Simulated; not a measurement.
# Cu started on a Zr site in cubic perovskite BaZrO3, 40 atoms, charge −2

Level of theory: DFT, PBEsol, PAW, plane waves.

Input:

```yaml
crystal:
  lattice:
    - [8.361961, 0.000000, 0.000000]
    - [0.000000, 8.361961, 0.000000]
    - [0.000000, 0.000000, 8.361961]
  atoms:
    - { symbol: Ba, position: [0.997549, 0.000413, 0.003814] }
    - { symbol: Ba, position: [0.002678, 0.002042, 0.495066] }
    - { symbol: Ba, position: [0.998291, 0.501208, 0.998548] }
    - { symbol: Ba, position: [0.000867, 0.495155, 0.500104] }
    - { symbol: Ba, position: [0.500253, 0.000907, 0.999155] }
    - { symbol: Ba, position: [0.499312, 0.998984, 0.498410] }
    - { symbol: Ba, position: [0.501296, 0.502491, 0.002706] }
    - { symbol: Ba, position: [0.500948, 0.497594, 0.498114] }
    - { symbol: Cu, position: [0.250527, 0.249711, 0.249483], spin: 1 }
    - { symbol: Zr, position: [0.249903, 0.251695, 0.750307] }
    - { symbol: Zr, position: [0.251454, 0.751326, 0.247977] }
    - { symbol: Zr, position: [0.250154, 0.748282, 0.751486] }
    - { symbol: Zr, position: [0.747612, 0.251485, 0.249529] }
    - { symbol: Zr, position: [0.748294, 0.249731, 0.751622] }
    - { symbol: Zr, position: [0.750727, 0.750406, 0.252212] }
    - { symbol: Zr, position: [0.751725, 0.747967, 0.748700] }
    - { symbol: O, position: [0.249520, 0.249535, 0.998535] }
    - { symbol: O, position: [0.250534, 0.252011, 0.504676] }
    - { symbol: O, position: [0.250344, 0.755904, 0.005500] }
    - { symbol: O, position: [0.249264, 0.748049, 0.498213] }
    - { symbol: O, position: [0.749307, 0.250514, 0.998130] }
    - { symbol: O, position: [0.748067, 0.248395, 0.499734] }
    - { symbol: O, position: [0.751008, 0.751002, 0.995073] }
    - { symbol: O, position: [0.753357, 0.751139, 0.498410] }
    - { symbol: O, position: [0.002801, 0.249754, 0.248979] }
    - { symbol: O, position: [0.998397, 0.251570, 0.751735] }
    - { symbol: O, position: [0.000350, 0.749413, 0.251873] }
    - { symbol: O, position: [0.999661, 0.748152, 0.750990] }
    - { symbol: O, position: [0.499239, 0.255064, 0.250767] }
    - { symbol: O, position: [0.497671, 0.250178, 0.750882] }
    - { symbol: O, position: [0.505278, 0.752595, 0.253026] }
    - { symbol: O, position: [0.501733, 0.750710, 0.751378] }
    - { symbol: O, position: [0.245448, 0.998657, 0.248675] }
    - { symbol: O, position: [0.248219, 0.000098, 0.755429] }
    - { symbol: O, position: [0.248239, 0.499335, 0.249533] }
    - { symbol: O, position: [0.248789, 0.502709, 0.752909] }
    - { symbol: O, position: [0.742116, 0.002237, 0.247946] }
    - { symbol: O, position: [0.746993, 0.999340, 0.747917] }
    - { symbol: O, position: [0.752562, 0.500250, 0.247451] }
    - { symbol: O, position: [0.748577, 0.495035, 0.751201] }
  symmetry: { detect: false }
kpoints:
  mp_grid: { grid: [1, 1, 1], shift: [0.25, 0.25, 0.25] }
hamiltonian:
  xc: pbesol
total_charge: -2
magnetization:
  spin_polarized: true
scf:
  occupations: { method: fermi_dirac, width: 0.01 }
relax:
  f_tol: 0.03
  max_steps: 80
  escape_saddle: false
  adjacent_minimum: "off"
output:
  forces: true
  eigenvalues: true
  populations: true
  charged_corrections: { epsilon: 40 }
  write_density: true
  write_potential: true
  elf: true
  volumetric_format: npy
```

Command:

```sh
dft run in.yaml --threads 2 --pin off --max-ram 30400MiB --runs-dir r --events-out ev --progress --plain --backend cuda --devices 0, --max-vram 18GiB
```

The program printed, less machine lines and repeats, with […] for rows cut from tables:

```
Pseudopotentials: kind: paw
Functional definition: PBEsol
  exchange = pbesol_x
  correlation = pbesol_c
Crystal: 40 atoms, lattice volume = 584.688 Å³
Basis set: ecut = 420 eV, 11459 PW (Γ), exchange–correlation on 120×120×120 points (8 copies of the dense FFT grid, shifted against one another)
Bands: 205, of which v1, the nominal top of the filled ones, is band 165 counted from 1 (164 counted from 0)
Symmetry: 1 space group operations
k-points: 1
Non-local potential: Ba, projectors of the file, l = 0: 3, l = 1: 2, l = 2: 2, l = 3: 2
Non-local potential: Cu, projectors of the file, l = 0: 3, l = 1: 2, l = 2: 3, l = 3: 1
Non-local potential: Zr, projectors of the file, l = 0: 3, l = 1: 2, l = 2: 2, l = 3: 2
Non-local potential: O, projectors of the file, l = 0: 2, l = 1: 2, l = 2: 1
PAW form: soft (Blöchl's): semilocal exchange-correlation on the pseudo side does not see the compensation charge
PAW frozen core: Ba, regenerated for the run's functional, and the local potential with it (the file was generated under x = pbe(κ = 0.804, μ = 0.2195149727645171), c = pbe(β = 0.06672455060314922))
PAW frozen core: Cu, regenerated for the run's functional, and the local potential with it (the file was generated under x = pbe(κ = 0.804, μ = 0.2195149727645171), c = pbe(β = 0.06672455060314922))
PAW frozen core: Zr, regenerated for the run's functional, and the local potential with it (the file was generated under x = pbe(κ = 0.804, μ = 0.2195149727645171), c = pbe(β = 0.06672455060314922))
PAW frozen core: O, regenerated for the run's functional, and the local potential with it (the file was generated under x = pbe(κ = 0.804, μ = 0.2195149727645171), c = pbe(β = 0.06672455060314922))
PAW one-centre angular grid: Ba, 194 points (default); XC on 64 Gauss nodes
PAW one-centre angular grid: Cu, 590 points (default); XC on 64 Gauss nodes
PAW one-centre angular grid: Zr, 590 points (default); XC on 64 Gauss nodes
PAW one-centre angular grid: O, 110 points (default); XC on 64 Gauss nodes
Initial density: superposition of atomic densities (chi_scale 0.1, normalization cell, long waves kept (reshape's long-wave potential 0.10 eV rms))
Starting moments: Σ|m| = 1 μB on 1 of 40 sites
Initial wavefunctions: pseudopotential atomic-orbital guess
Functional: x = pbesol(κ = 0.804, μ = 0.12345679012345678), c = pbesol(β = 0.046)
SCF iter   1: F=—  HF=-95915.880411 eV  |F-HF|=—  |Δ(HF+E_count)|=         —  Δρ=2.02e-1 (↑2.02e-1 ↓1.73e-1)  dr2=9.66e2  dr2_m=1.20e0  M=1.065 μB ∫|m|=1.171 μB  β_m=0.30  ethr=3.10e-3  ⟨swp⟩=6.0  Hψ=1782  notcnv=0  defer=37
preconditioner: auto → Resta (q_TF=auto, 2.479 Å⁻¹)  ε∞=5.3  [insulator: Δε(μ)=0.047 eV  Ē_g=11.681 eV  σ=0.010 eV  W_gap=0.82  n_scr=146 (ndim 8)  ℏωp=24.2 eV  f_vac=0.000  D(μ)=24.25/eV (n_scr^D=202)  ε∞_Penn≈5.3]
spin=Collinear: Resta preconditioning applied to the charge; magnetization (m = ρ↑ − ρ↓) channel mixes plain (no charge-response kernel on spin).
SCF iter   2: F=—  HF=-95964.405541 eV  |F-HF|=—  |Δ(HF+E_count)|=    4.85e1  Δρ=1.10e-1 (↑7.98e-2 ↓1.10e-1)  dr2=1.51e2  dr2_m=1.37e0  M=0.041 μB ∫|m|=0.112 μB  β_m=0.30  ethr=3.10e-3  ⟨swp⟩=9.5  Hψ=1928  notcnv=0  defer=62
preconditioner: auto → Kerker (q_TF=auto, 2.479 Å⁻¹)  [metal: Δε(μ)=0.002 eV  Ē_g=16.115 eV  σ=0.010 eV  W_gap=0.04  n_scr=146 (ndim 8)  ℏωp=26.7 eV  f_vac=0.000  D(μ)=50.19/eV (n_scr^D=618)]
spin=Collinear: Kerker preconditioning applied to the charge; magnetization (m = ρ↑ − ρ↓) channel mixes plain (no charge-response kernel on spin).
[…]
Mixer restart at iter 13: flushing history
spin-set hold released at iteration 13 (site moments contracting): the magnetisation degrees of freedom join the quasi-Newton model from the next iteration; the mixer history was flushed
[…]
preconditioner: auto → Resta (q_TF=auto, 2.479 Å⁻¹)  ε∞=5.0  [insulator: Δε(μ)=0.045 eV  Ē_g=12.085 eV  σ=0.010 eV  W_gap=0.81  n_scr=146 (ndim 8)  ℏωp=24.2 eV  f_vac=0.000  D(μ)=16.97/eV (n_scr^D=122)  ε∞_Penn≈5.0]
spin=Collinear: Resta preconditioning applied to the charge; magnetization (m = ρ↑ − ρ↓) channel mixes plain (no charge-response kernel on spin).
[…]
relax step   1: F+E_penalty+E_count = -95891.64246679 eV  Δ(F+E_penalty+E_count) = +0.000e0 eV  max|allowed force component| = 1.518e0 eV/Å  Δτ_max = 0.0000 Å  (28 SCF iters, dr2 threshold 2.25e-5 eV, accepted)
Initial density: handed on by an earlier stage of this run
Starting moments: Σ|m| = 1 μB on 1 of 40 sites; this step starts from the density that it was given
Initial wavefunctions: those handed on with the density
preconditioner: auto → Kerker (q_TF=auto, 2.479 Å⁻¹)  [metal: Δε(μ)=0.019 eV  Ē_g=15.565 eV  σ=0.010 eV  W_gap=0.45  n_scr=146 (ndim 8)  ℏωp=26.9 eV  f_vac=0.002  D(μ)=39.96/eV (n_scr^D=436)]
spin=Collinear: Kerker preconditioning applied to the charge; magnetization (m = ρ↑ − ρ↓) channel mixes plain (no charge-response kernel on spin).
relax step   2: F+E_penalty+E_count = -95892.42733847 eV  Δ(F+E_penalty+E_count) = -7.849e-1 eV  max|allowed force component| = 8.257e-1 eV/Å  Δτ_max = 0.1950 Å  (16 SCF iters, dr2 threshold 1.00e-4 eV, accepted)
preconditioner: auto → Resta (q_TF=auto, 2.479 Å⁻¹)  ε∞=5.1  [insulator: Δε(μ)=0.061 eV  Ē_g=11.901 eV  σ=0.010 eV  W_gap=0.91  n_scr=146 (ndim 8)  ℏωp=24.2 eV  f_vac=0.000  D(μ)=8.70/eV (n_scr^D=32)  ε∞_Penn≈5.1]
spin=Collinear: Resta preconditioning applied to the charge; magnetization (m = ρ↑ − ρ↓) channel mixes plain (no charge-response kernel on spin).
relax step   3: F+E_penalty+E_count = -95892.57064358 eV  Δ(F+E_penalty+E_count) = -1.433e-1 eV  max|allowed force component| = 3.904e-1 eV/Å  Δτ_max = 0.2000 Å  (12 SCF iters, dr2 threshold 4.26e-5 eV, accepted)
preconditioner: auto → Kerker (q_TF=auto, 2.479 Å⁻¹)  [metal: Δε(μ)=0.016 eV  Ē_g=11.905 eV  σ=0.010 eV  W_gap=0.37  n_scr=146 (ndim 8)  ℏωp=24.2 eV  f_vac=0.000  D(μ)=42.98/eV (n_scr^D=460)]
spin=Collinear: Kerker preconditioning applied to the charge; magnetization (m = ρ↑ − ρ↓) channel mixes plain (no charge-response kernel on spin).
preconditioner: auto → Resta (q_TF=auto, 2.479 Å⁻¹)  ε∞=5.1  [insulator: Δε(μ)=0.028 eV  Ē_g=11.907 eV  σ=0.010 eV  W_gap=0.60  n_scr=146 (ndim 8)  ℏωp=24.2 eV  f_vac=0.000  D(μ)=31.89/eV (n_scr^D=304)  ε∞_Penn≈5.1]
spin=Collinear: Resta preconditioning applied to the charge; magnetization (m = ρ↑ − ρ↓) channel mixes plain (no charge-response kernel on spin).
relax step   4: F+E_penalty+E_count = -95892.66598834 eV  Δ(F+E_penalty+E_count) = -9.534e-2 eV  max|allowed force component| = 7.543e-2 eV/Å  Δτ_max = 0.1136 Å  (9 SCF iters, dr2 threshold 3.41e-5 eV, accepted)
preconditioner: auto → Kerker (q_TF=auto, 2.479 Å⁻¹)  [metal: Δε(μ)=0.002 eV  Ē_g=11.892 eV  σ=0.010 eV  W_gap=0.04  n_scr=146 (ndim 8)  ℏωp=24.2 eV  f_vac=0.000  D(μ)=49.90/eV (n_scr^D=618)]
spin=Collinear: Kerker preconditioning applied to the charge; magnetization (m = ρ↑ − ρ↓) channel mixes plain (no charge-response kernel on spin).
preconditioner: auto → Resta (q_TF=auto, 2.479 Å⁻¹)  ε∞=5.2  [insulator: Δε(μ)=0.028 eV  Ē_g=11.893 eV  σ=0.010 eV  W_gap=0.60  n_scr=146 (ndim 8)  ℏωp=24.2 eV  f_vac=0.000  D(μ)=31.70/eV (n_scr^D=304)  ε∞_Penn≈5.2]
spin=Collinear: Resta preconditioning applied to the charge; magnetization (m = ρ↑ − ρ↓) channel mixes plain (no charge-response kernel on spin).
relax step   5: F+E_penalty+E_count = -95892.68152070 eV  Δ(F+E_penalty+E_count) = -1.553e-2 eV  max|allowed force component| = 1.108e-2 eV/Å  Δτ_max = 0.0878 Å  (13 SCF iters, accepted)
preconditioner: auto → Kerker (q_TF=auto, 2.479 Å⁻¹)  [metal: Δε(μ)=0.003 eV  Ē_g=11.889 eV  σ=0.010 eV  W_gap=0.07  n_scr=146 (ndim 8)  ℏωp=24.2 eV  f_vac=0.000  D(μ)=49.74/eV (n_scr^D=618)]
spin=Collinear: Kerker preconditioning applied to the charge; magnetization (m = ρ↑ − ρ↓) channel mixes plain (no charge-response kernel on spin).
[…]
SCF 6 converged in 12 iterations: F = -95892.682120 eV  dr2 = 6.50e-8
  greatest PAW one-centre occupation: 1.000 electrons in one spin orbital (limit 2), on the Cu atom at site 8 (counted from 0), in its partial waves of l = 0
relax step   6: F+E_penalty+E_count = -95892.68212005 eV  Δ(F+E_penalty+E_count) = -5.993e-4 eV  max|allowed force component| = 3.045e-2 eV/Å  Δτ_max = 0.0343 Å  (12 SCF iters, accepted)
[…]
preconditioner: auto → Kerker (q_TF=auto, 2.479 Å⁻¹)  [metal: Δε(μ)=0.002 eV  Ē_g=11.892 eV  σ=0.010 eV  W_gap=0.04  n_scr=146 (ndim 8)  ℏωp=24.2 eV  f_vac=0.000  D(μ)=49.91/eV (n_scr^D=618)]
spin=Collinear: Kerker preconditioning applied to the charge; magnetization (m = ρ↑ − ρ↓) channel mixes plain (no charge-response kernel on spin).
[…]
SCF iter  12: F=—  HF=-95892.683750 eV  |F-HF|=—  |Δ(HF+E_count)|=   5.67e-8  Δρ=3.92e-6 (↑1.52e-6 ↓3.92e-6)  dr2=1.37e-7  dr2_m=1.76e-8  M=1.000 μB ∫|m|=1.082 μB  β_m=0.62  ethr=1.36e-10  ⟨swp⟩=2.0  Hψ=582  notcnv=0  defer=68
SCF iter  13: F=-95892.683750 eV  HF=-95892.683750 eV  |F-HF|=4.28e-8  |Δ(HF+E_count)|=   2.32e-8  Δρ=1.75e-6 (↑7.72e-7 ↓1.75e-6)  dr2=5.85e-8  dr2_m=3.35e-9  M=1.000 μB ∫|m|=1.082 μB  ethr=3.04e-11  ⟨swp⟩=16.5  Hψ=3044  notcnv=0
SCF 7 converged in 13 iterations: F = -95892.683750 eV  dr2 = 5.85e-8
relax step   7: F+E_penalty+E_count = -95892.68374951 eV  Δ(F+E_penalty+E_count) = -1.629e-3 eV  max|allowed force component| = 1.388e-2 eV/Å  Δτ_max = 0.0400 Å  (13 SCF iters, accepted)
SCF converged after 13 iterations
Magnetization: 1.0000 μB (165.0000 up, 164.0000 down)
Absolute magnetization: 1.0805 μB (∫|ρ↑−ρ↓|, with the PAW one-centre terms)
Spin contamination: 0.0013 ħ² per cell (⟨S²⟩ above its minimum at these occupations)
Per-site moments (μB) at R_I (Å): [(-0.0006215082980575278, 1.1492998563550447), (-0.0005931805049040173, 1.1344762284652807), (-0.0005922020902968598, 1.1340165265189603), (-0.0005934980207699431, 1.1344266736254465), (-0.0005932202409157272, 1.1344188240146262), (-0.000592212983200692, 1.1340261127975813), (-0.0005931228975319695, 1.1344905717840625), (-0.0006216927455717302, 1.1492700838477896)
Free energy (F): -95892.683750 eV
Harris-Foulkes:  -95892.683750 eV  (|F-HF|=4.28e-8)
Internal energy: -95892.669887 eV  (E = F + TS)
E sigma→0 (E₀):  -95892.676818 eV
Entropy (-TS):   -0.013863 eV (-0.347 meV/atom)
Fermi energy:    11.250872 eV
--- Per-component energies (eV) ---
  E_band       = -1113.502886
  E_kinetic    = 8233.312166
  E_local      = -20899.404799  (includes V_loc(G=0)·N_el)
  E_nonlocal   = 2563.324581
  E_hartree    = 7993.201559
  E_xc         = -4343.188006
  E_vxc        = -4838.488356  (∫ρ·V_xc dr)
  E_paw        = -66697.094985  (= ΣΔE_a)
  E_vpaw       = -2158.706427  (= ΣTr[D̂ρ^β])
  E_aug_tail   = 0.059128  (compensation charges beyond the density's cutoff)
  E_ewald      = -22746.304152
  E_core_change = 3.424620  (= ΣΔE_core)
  E_smearing   = -0.013863  (= −TS)
  E_closure    = 0.000000  (closes the sum)
  E_deformation_potential = -40.587320  (in the stress; not in F)
  Σ components = -95892.683750   (vs F -95892.683750, Δ=0.00e0)
--- Forces (eV/Å), atoms counted from 1 ---
  atom   1  Ba    -0.00269017    -0.00127446     0.00016701
  atom   2  Ba     0.00006676     0.00078943    -0.00024495
  atom   3  Ba    -0.00031987    -0.00503902     0.00142909
  atom   4  Ba     0.00142893     0.00329518    -0.00392473
  atom   5  Ba    -0.00048232    -0.00271632     0.00387117
  atom   6  Ba     0.00078388     0.00543162    -0.00183469
  atom   7  Ba    -0.00027570    -0.00126924    -0.00066579
  atom   8  Ba     0.00199946     0.00115405     0.00030721
  atom   9  Cu     0.00038972    -0.00009978     0.00001274
  atom  10  Zr    -0.00134282     0.00162728    -0.00117119
  atom  11  Zr     0.00021576    -0.00119052    -0.00006035
  atom  12  Zr    -0.00035321    -0.00172867     0.00083694
  atom  13  Zr    -0.00069448    -0.00083069     0.00071966
  atom  14  Zr     0.00055973    -0.00045024     0.00020836
  atom  15  Zr     0.00009264     0.00058226     0.00016264
  atom  16  Zr     0.00027842    -0.00060463     0.00103802
  atom  17  O      0.00129460     0.00075171     0.00128260
  atom  18  O     -0.00084254    -0.00139437    -0.00041493
  atom  19  O     -0.00294156     0.00064562    -0.00513459
  atom  20  O      0.00272648     0.00006321     0.00600196
  atom  21  O     -0.00306721    -0.00011631     0.00008515
  atom  22  O      0.00329951    -0.00007867     0.00101025
  atom  23  O      0.00112518    -0.00041282    -0.00761833
  atom  24  O     -0.00122231     0.00086803     0.00812927
  atom  25  O      0.00358537    -0.00122469     0.00377172
  atom  26  O      0.00815159     0.00324406    -0.00147809
  atom  27  O      0.00318561     0.00345211    -0.00360818
  atom  28  O      0.01387656    -0.00221373     0.00223997
  atom  29  O     -0.00423506    -0.00006964    -0.00466595
  atom  30  O     -0.00752492    -0.00376156     0.00124044
  atom  31  O     -0.00350327    -0.00304395     0.00321951
  atom  32  O     -0.01369536     0.00302800    -0.00310193
  atom  33  O      0.00221112    -0.00121263     0.00042235
  atom  34  O      0.00012918    -0.00635275    -0.00060331
  atom  35  O     -0.00189007     0.00271909    -0.00056377
  atom  36  O     -0.00094157     0.00743279     0.00011311
  atom  37  O      0.00251007     0.00505417     0.00070642
  atom  38  O     -0.00355448    -0.00205225    -0.00258898
  atom  39  O     -0.00202219    -0.00492783    -0.00116651
  atom  40  O      0.00368778     0.00192611     0.00187108
  max |Σ_I F_I| component: 7.56e-7 eV/Å
--- Charged-cell corrections in eV (Makov–Payne, q = -2.000 e, ε = 40.000) ---
  F (periodic)     = -95892.683750  (uncorrected; the corrections below are reported, never added to it)
  E_corr1          = +0.244297  (monopole, q²α_M/2εL)
  F Makov-Payne    = -95892.439452  (F + E_corr1; no measured alignment; for a localised charge, not one spread in a band: unchecked)
--- Band table (eV) ---
  k-point 0 ↑: bands = ["-101.0794", "-58.6033", "-58.5997", "-58.5941", "-37.4788", "-37.4486", "-37.4430", "-37.4421", "-37.2453", "-37.2439", "-37.2430", "-15.9104", "-15.8964", "-15.8960", "-15.8567", "-15.8559", "-15.8472", "-15.8316", "-15.8300", "-15.8280", "-15.7423", "-15.7191", "-15.6756", "-15.6749", "-15.6693", "-15.6672", "-15.6403", "-15.6086", "-15.6072", "-15.5799", "-15.5783", "-1 …
  k-point 0 ↓: bands = ["-100.3047", "-57.8456", "-57.8436", "-57.8431", "-37.4789", "-37.4488", "-37.4432", "-37.4423", "-37.2394", "-37.2380", "-37.2370", "-15.9095", "-15.8960", "-15.8956", "-15.8565", "-15.8557", "-15.8471", "-15.8314", "-15.8300", "-15.8280", "-15.7342", "-15.7168", "-15.6701", "-15.6680", "-15.6623", "-15.6616", "-15.6394", "-15.6059", "-15.6046", "-15.5769", "-15.5754", "-1 …
--- Relaxed structure (7 steps of the walk, 7 accepted, 0 SCFs on fresh bases) ---
  F+E_penalty+E_count = -95892.68374951 eV   max|allowed force component| = 1.388e-2 eV/Å
  atoms:
    - { symbol: Ba, position: [1.0089809540687622, 0.00958351550852836, 0.009373411237878044] }
    - { symbol: Ba, position: [0.00950873820882093, 0.010514939008235451, 0.4895390252584577] }
    - { symbol: Ba, position: [1.009974730837714, 0.4897819433486944, 1.0099704454025946] }
    - { symbol: Ba, position: [0.010306391569513918, 0.4903744143541717, 0.48997597216200695] }
    - { symbol: Ba, position: [0.4891333731915402, 0.010153577424672863, 1.010338353526888] }
    - { symbol: Ba, position: [0.4894693030803673, 1.0107715360132776, 0.4903248654380091] }
    - { symbol: Ba, position: [0.4899468617334101, 0.49007025533996623, 0.01078716033338512] }
    - { symbol: Ba, position: [0.4904747351965469, 0.4909658069421997, 0.4909047748647692] }
    - { symbol: Cu, position: [0.24971562192681493, 0.2502855237377858, 0.25015841257806665] }
    - { symbol: Zr, position: [0.2497437044708745, 0.2502673561558536, 0.7501675579592122] }
    - { symbol: Zr, position: [0.24971716082291454, 0.7502771981448499, 0.2501501808349648] }
    - { symbol: Zr, position: [0.24973310541042787, 0.750273758971812, 0.7501444116776624] }
    - { symbol: Zr, position: [0.7497298604253597, 0.25028257634910256, 0.2501420508835544] }
    - { symbol: Zr, position: [0.7497242700255106, 0.2502891998249233, 0.7501487554614523] }
    - { symbol: Zr, position: [0.7497249386028195, 0.7502759664062553, 0.25014589396000775] }
    - { symbol: Zr, position: [0.7497278533720644, 0.7502844306384271, 0.7501388313553555] }
    - { symbol: O, position: [0.24247683949406323, 0.2578149848763484, 0.9950916267795087] }
    - { symbol: O, position: [0.25695541725385723, 0.2427291889142658, 0.5052261126764793] }
    - { symbol: O, position: [0.27169907464242593, 0.742229867880615, -0.0008388381527277746] }
    - { symbol: O, position: [0.22776408190699757, 0.7583054930724666, 0.5011396967851642] }
    - { symbol: O, position: [0.7583950137148248, 0.2289519787012988, 0.9991510651029281] }
    - { symbol: O, position: [0.7410582523810624, 0.2716086993272559, 0.5011488410902825] }
    - { symbol: O, position: [0.7278475743065335, 0.7732731890915415, 1.0006214617054345] }
    - { symbol: O, position: [0.7716078668519231, 0.7272687487631129, 0.4996782932692898] }
    - { symbol: O, position: [-0.005344150072656457, 0.24319473977181003, 0.2575596487059273] }
    - { symbol: O, position: [0.9986819258978825, 0.27198862040348787, 0.7422433090287788] }
    - { symbol: O, position: [-0.0012781554390271456, 0.758674666851971, 0.22884424269858195] }
    - { symbol: O, position: [1.000087624130009, 0.7286010081078038, 0.7731326362232036] }
    - { symbol: O, position: [0.5048010996954017, 0.2574012152298965, 0.24278313845080554] }
    - { symbol: O, position: [0.5007731215657034, 0.2285511689518608, 0.7580787560195592] }
    - { symbol: O, position: [0.5007271863314958, 0.7418719444419783, 0.2714621848095802] }
    - { symbol: O, position: [0.49937347383521263, 0.7719382996468019, 0.7271893779601188] }
    - { symbol: O, position: [0.25697971848275203, 0.9952565610692465, 0.2428179044801851] }
    - { symbol: O, position: [0.2285951347805839, -0.0007201347718448891, 0.7589071422751269] }
    - { symbol: O, position: [0.24245821965763523, 0.5052838357308991, 0.25749217303091676] }
    - { symbol: O, position: [0.2708980003076633, 0.5012520746733267, 0.7414237445977229] }
    - { symbol: O, position: [0.7419004119520975, -0.0007480134949489943, 0.27207901791769645] }
    - { symbol: O, position: [0.772665910431824, 1.0007108718041422, 0.7283572922412588] }
    - { symbol: O, position: [0.7575371432261344, 0.5013065946877384, 0.2282329988402992] }
    - { symbol: O, position: [0.7267916117221398, 0.4998453981001711, 0.7719630705296151] }
--- Löwdin populations: 40 sites ---
  site symbol       q [e]    m [muB]
     0     Ba      8.2257    -0.0005
     1     Ba      8.2261    -0.0004
[…]
    38      O      6.8783     0.0004
    39      O      6.8642    -0.0000
  spilling = 0.010561 (of n_electrons = 329.000000)
```

Total energies depend on the potentials used, so only differences within one code and one set of settings carry meaning.

One k point and one spin start were run, so the state needn't be the lowest, and an added charge can sit in a band of the host.

Time: 17 s of wall time on one NVIDIA H100 with 2 processor threads, on a host shared with other runs; peak host memory 1.3 GiB.
